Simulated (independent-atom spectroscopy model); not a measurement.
**Electron backscattering and penetration of LiVO₂**

Material: LiVO₂, density 4.347 g/cm³ (from a cell in the Crystallography Open Database). Monte Carlo simulation with 6000 electron tracks, free-atom Dirac elastic cross sections and the Joy-Luo stopping power; no straggling, secondaries or channelling.

Beam tilt 70° from the normal.

```
beam (keV)  backscatter coefficient  mean exit energy / beam energy  depth holding 99 % of tracks (nm)  median deposition depth (nm)  radius holding 90 % of exits (nm)
         7                     0.48                            0.75                                290                            70                                220
        10                     0.49                            0.76                                540                           130                                390
        30                     0.49                            0.79                               3600                           910                               2500
```

Run: 0.92 s of CPU time on 1 thread of Intel(R) Xeon(R) Processor @ 2.60GHz (shared host), peak memory 0.87 GiB.
